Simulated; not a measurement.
One crystal and one scan (energy over volume and axial ratio) at two levels, PBE (plane waves to 420 eV, PAW, scalar-relativistic) and PBEsol (plane waves to 420 eV, PAW, scalar-relativistic), each from its own relaxed cell and on its own mesh. The cell shown is that of PBE.

hypothetical WSe2 (rutile)

```xyz
6
Lattice="6.2064 0.0000 0.0000 0.0000 6.2064 0.0000 0.0000 0.0000 3.3844" Properties=species:S:1:pos:R:3 pbc="T T T"
W      3.1032     3.1032     1.6922
W      0.0000     0.0000     0.0000
Se     4.8804     4.8804     1.6922
Se     1.7772     4.4292     0.0000
Se     4.4292     1.7772     0.0000
Se     1.3260     1.3260     1.6922
```

Two coordinates are scanned: the volume, and the ratio of the stretch along z (the conventional c axis) to the stretch across it. Atoms keep their fractional coordinates.

E stands for the smeared free energy. Spin-orbit coupling is left out, though W is heavy. WSe2 is run without spin polarisation. WSe2 was placed on the rutile prototype; in this space group it isn't among the measured cells at hand, so it is a hypothetical phase, unless it forms under other conditions; the measured ambient cells at hand have space group No. 194. WSe2 was relaxed with its symmetry unable to fall. As the atoms are clamped, bonds stretch with the cell, which overstates energies and stresses. With partly filled bands, the response to shear is sensitive to the k mesh, so small differences along c/a are uncertain. Percentages come from the unrounded values. Both scans cover V/V₀ from 0.960 to 1.040 and (c/a)/(c/a)₀ from 0.960 to 1.040.

```
quantity                                                                                        PBE  PBEsol     PBE − PBEsol
--------------------------------------------------------------------------------------------  -----  ------  ---------------
Lattice constant a (Å)                                                                        6.206   6.151  +0.055 (+0.9 %)
Lattice constant c (Å)                                                                        3.384   3.311  +0.073 (+2.2 %)
Relaxed volume (Å³/atom)                                                                      21.73   20.88   +0.85 (+4.1 %)
Modulus against c/a change at fixed volume, (3/4V)·∂²E/∂(ln c/a)² (fit, atoms clamped) (GPa)     55      65      -10 (-15 %)
```

PBE gives the higher value for: lattice constant a; lattice constant c; relaxed volume. PBE gives the lower value for: modulus against c/a change at fixed volume.

(A scan under strain: stresses follow from slopes of the energy per volume, elastic moduli from its curvatures.)
